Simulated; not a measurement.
In DFT-r²SCAN with PAW potentials, BaCd₂P₂ in the trigonal phase (P-3m1; Ba on 1a, Cd on 2d, P on 2d) relaxes to a = 4.423 Å, c = 7.600 Å. Against the elements it lies at -756 meV/atom, with no fitted shifts.

It is gapped at this level: 1.12 eV (indirect). The valence maximum lies at Γ and the conduction minimum at A. HSE06 on the same cell gives 1.49 eV. Gap from r²SCAN with spin–orbit coupling: 1.10 eV. Electrons at the band edge weigh 0.12, 0.12, 2.8 mₑ (principal values).

The bulk modulus is 56.0 GPa. Bader charges are Ba +1.36, Cd +0.56, P -1.24 e.

The first step of the workflow began from a Materials Project structure, measured or hypothetical; the Crystallography Open Database copy checked does not list it. Its standing as an ambient phase is unchecked. Symmetry was held in the r²SCAN relaxation; whether a distortion lowers the energy is not shown. The references are the lowest solids computed at this level, not always the standard phases. Spin–orbit coupling is left out wherever it is not named.

Potentials: the later of the program's two PAW sets.
